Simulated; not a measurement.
Here is the system:

CrSBr:
```cif
data_Br2Cr2S2
_chemical_formula_sum 'Cr2 S2 Br2'
_space_group_name_H-M_alt 'P 1'
_space_group_IT_number 1
_cell_length_a 3.48737
_cell_length_b 4.66091
_cell_length_c 8.37269
_cell_angle_alpha 90.000
_cell_angle_beta 90.000
_cell_angle_gamma 90.000
loop_
_space_group_symop_operation_xyz
  'x, y, z'
loop_
_atom_site_label
_atom_site_type_symbol
_atom_site_fract_x
_atom_site_fract_y
_atom_site_fract_z
_atom_site_occupancy
Cr1 Cr 0.50000 0.00000 0.87847 1
Cr2 Cr 0.00000 0.50000 0.12153 1
S1 S 0.50000 0.50000 0.93252 1
S2 S 0.00000 0.00000 0.06748 1
Br1 Br 0.00000 0.00000 0.66661 1
Br2 Br 0.50000 0.50000 0.33339 1
```
The run started spin-polarised and ended ferromagnetic.

This is the PBEsol-relaxed structure.

### Question
All from PBEsol (plane waves, PAW), unless another level is named. Estimate the electron effective mass.

### Answer
0.15, 2.7, 4.1 mₑ (principal values).

### Question
Predict the hole effective mass.

### Answer
0.16, 1.8, 2.3 mₑ (principal values).

### Question
Next, the weight of the valence-edge state by species (Voronoi cells)?

### Answer
Cr 60 %, Br 29 %, S 11 %.

Space group Pmmn. The first step of the workflow began from a Materials Project structure, measured or hypothetical; the Crystallography Open Database copy checked does not list it. Its standing as an ambient phase is unchecked. The PBEsol relaxation kept the symmetry of its start; its stability against distortions is not shown here. The final state is ferromagnetic, chosen from 5 collinear starts compared on coarse meshes (ties went to the first, and starts can fall back to one state), not a proven ground state. No Hubbard U is applied. A crystal of weakly bound layers computed without a dispersion correction: the cell and the soft elastic constants depend strongly on that. Scalar-relativistic: spin–orbit coupling is off unless named, which matters more the heavier the elements.

Potentials: the later of the program's two PAW sets.

Edges and masses are those of Kohn–Sham bands, whose gap is no quasiparticle gap.
